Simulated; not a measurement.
ScAl₃N₄:
```cif
data_Al3N4Sc
_chemical_formula_sum 'Al3 N4 Sc1'
_space_group_name_H-M_alt 'P-6m2'
_space_group_IT_number 187
_space_group_name_Hall 'P -6 2'
_cell_length_a 3.43558
_cell_length_b 3.43558
_cell_length_c 8.36410
_cell_angle_alpha 90.000
_cell_angle_beta 90.000
_cell_angle_gamma 120.000
loop_
_atom_site_label
_atom_site_type_symbol
_atom_site_symmetry_multiplicity
_atom_site_Wyckoff_symbol
_atom_site_fract_x
_atom_site_fract_y
_atom_site_fract_z
_atom_site_occupancy
Al1 Al 2 i 0.66667 0.33333 0.24050 1
Al2 Al 1 a 0.00000 0.00000 0.00000 1
N1 N 1 e 0.66667 0.33333 0.00000 1
N2 N 2 g 0.00000 0.00000 0.23775 1
Sc1 Sc 1 b 0.00000 0.00000 0.50000 1
N3 N 1 f 0.66667 0.33333 0.50000 1
```

This is the PBEsol-relaxed structure.

Question: All from PBEsol (plane waves, PAW), unless another level is named. Estimate the Poisson's ratio.

Answer: 0.28.

Question: Give the highest zone-centre frequency (without LO–TO term).

Answer: 742 cm⁻¹.

The start of the workflow was typed in or built on a structure type; neither database checked (COD, Materials Project) lists it. Whether it is the stable phase at ambient conditions was not checked. The PBEsol relaxation kept the symmetry of its start; whether a distortion lowers the energy is not shown. The run is not spin-polarised.

Potentials: the earlier of the program's two PAW sets. The files were generated under PBE; for other functionals the program regenerates the frozen cores, and for LDA and PBEsol the local potential too.
